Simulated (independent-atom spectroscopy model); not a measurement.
# ReGeAs: electron backscattering and penetration

Material: ReGeAs, density 11.124 g/cm³ (from a DFT-relaxed cell). Monte Carlo simulation with 6000 electron tracks, free-atom Dirac elastic cross sections and the Joy-Luo stopping power; no straggling, secondaries or channelling.

Beam tilt 60° from the normal.

```
beam (keV)  backscatter coefficient  mean exit energy / beam energy  depth holding 99 % of tracks (nm)  median deposition depth (nm)  radius holding 90 % of exits (nm)
        25                     0.60                            0.81                               1100                           300                                650
        30                     0.60                            0.82                               1500                           400                                840
        50                     0.59                            0.83                               3600                           970                               1900
```

Run: 2.5 s of CPU time on 1 thread of Intel(R) Xeon(R) Processor @ 2.60GHz (shared host), peak memory 0.87 GiB.
